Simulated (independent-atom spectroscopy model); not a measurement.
**Electron backscattering and penetration of InSb**

Material: InSb, density 5.78 g/cm³ (nominal value). Monte Carlo simulation with 6000 electron tracks, free-atom Dirac elastic cross sections and the Joy-Luo stopping power; no straggling, secondaries or channelling.

Beam tilt 60° from the normal.

```csv
beam (keV),backscatter coefficient,mean exit energy / beam energy,depth holding 99 % of tracks (nm),median deposition depth (nm),radius holding 90 % of exits (nm)
2,0.54,0.74,49,10,28
15,0.58,0.81,940,240,530
25,0.60,0.82,2200,570,1200
```

Run: 0.94 s of CPU time on 1 thread of Intel(R) Xeon(R) Processor @ 2.60GHz (shared host), peak memory 0.87 GiB.
